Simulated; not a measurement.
RuS2 — ³³S NMR of the central transition

Cell: a structure deposited in the COD, ions relaxed with PBE at fixed cell.

```cif
data_RuS2
_symmetry_space_group_name_H-M 'Pa-3'
_symmetry_Int_Tables_number 205
_cell_length_a 5.5700
_cell_length_b 5.5700
_cell_length_c 5.5700
_cell_angle_alpha 90.000
_cell_angle_beta 90.000
_cell_angle_gamma 90.000
loop_
_atom_site_label
_atom_site_type_symbol
_atom_site_symmetry_multiplicity
_atom_site_Wyckoff_symbol
_atom_site_fract_x
_atom_site_fract_y
_atom_site_fract_z
Ru Ru 4 a 0.0000 0.0000 0.0000
S S 8 c 0.6132 0.6132 0.6132
```

One atom of each set is listed.

Level of theory: DFT, r2SCAN, plane waves and PAW, scalar-relativistic, collinear spin, 500 eV cutoff, Γ-centred 6×6×6 k-points, Fermi–Dirac smearing 0.05 eV. Start moments as typed (μB): 2 on each Ru, none on the rest.

³³S has I = 3/2 and Q = -69.40 mb (Pyykkö 2018); at 23.5 T its Larmor frequency is ν₀ = 76.9 MHz. Only the quadrupole interaction is simulated: positions count from each site's isotropic chemical shift, and shift anisotropy, dipolar and J coupling are left out.

Question: Give C_Q, η, the quadrupolar product P_Q = |C_Q|(1 + η²/3)^½, the second-order isotropic shift and the breadth of the pattern (static powder) for each S site.

Answer: 

```
site                    first shell  C_Q (MHz)     η  P_Q (MHz)  δ_QIS (ppm)  breadth (kHz)
   S  1 S at 2.18 Å, 3 Ru at 2.33 Å      -26.1  0.00       26.1        -2881           1154
```

δ_QIS = −(ν_Q²/30ν₀²)[I(I+1) − 3/4](1 + η²/3) × 10⁶ ppm with ν_Q = 3|C_Q|/[2I(2I−1)]; it falls as 1/B₀² in ppm, and the breadth as 1/B₀ in kHz.

An axis of threefold or higher order runs through S, so V_zz lies along it and η is zero. The structure holds S–S bonds (2.18 Å).

With ν_Q/ν₀ up to 0.17, terms beyond second order are no longer negligible.

At this cell the r2SCAN pressure is 7 GPa, so with r2SCAN the cell would grow if it were relaxed. The program didn't check the stability of this electronic state in full, so a lower one may lie near. Without spin–orbit coupling (the program notes it for Ru) the gradients can shift by some per cent, and by up to a factor of two, as the program warns. The start moments die out, and the run ends without spin.

Cost: the run behind this (12 atoms in its input) needed 3.1 min (wall time) on one thread of Arm Neoverse V2. The command was `dft run input.yaml --threads 1 --pin off --max-ram 3072MiB --backend cpu --events-out ev --progress --plain --runs-dir out`. The host was shared with other jobs. The program was a development build.
